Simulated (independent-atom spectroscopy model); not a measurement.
Simulated: angle-resolved photoelectron peak ratio of a uniform film on a substrate, with effective attenuation lengths from TPP-2M inelastic mean free paths (nominal band gaps) corrected for elastic scattering by the single-scattering albedo, Dirac-Hartree-Slater cross sections, magic-angle geometry in the dipole approximation. Angles are from the surface normal. Film NiO (6.67 g/cm³) on GaAs (5.32 g/cm³), photon energy 1253.6 eV, peaks Ni 2p3/2 (film) and As 3p3/2 (substrate).

Attenuation lengths: 0.703 nm for the film peak in the film, 1.63 nm for the substrate peak in the film and 1.98 nm in the substrate.

Problem. The model is R = R∞·[1 − exp(−d/(L_f cos θ))]/exp(−d/(L_s cos θ)), with L_f and L_s the lengths of the film and substrate peaks in the film, and R∞ = 4.855 the ratio of the two bulk signals. How thick is the film?

| emission angle (°) | film/substrate ratio |
| --- | --- |
| 0 | 46.6 |
| 10 | 48.3 |
| 20 | 54.0 |
| 30 | 66.4 |
| 40 | 93.6 |
| 45 | 120 |
| 50 | 165 |
| 55 | 253 |

Solution. d = 3.7 nm. At normal emission 1 − exp(−d/L_f) = 0.995 and exp(−d/L_s) = 0.104, which gives R ≈ 46.6.
